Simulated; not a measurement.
**Question.** Monolayer B (Pmmm in the vacuum cell, 6 atoms; B with 3 neighbours, in a hypothetical biphenylene-type net of four-, six- and eight-membered rings) is relaxed with r²SCAN+D4 (plane waves, PAW). What in-plane lattice and thickness result?

**Answer.** a = 4.412 Å, b = 4.685 Å; 0.00 Å between the outermost nuclei.

Electronic character: metallic. Work function: 5.40 eV.

The layer was typed in or built on a layer type; whether it exists free-standing was not checked. It is flat by the symmetry kept. Symmetry was held in the r²SCAN+D4 relaxation; its stability against distortions is not shown here.

Potentials: the later of the program's two PAW sets.
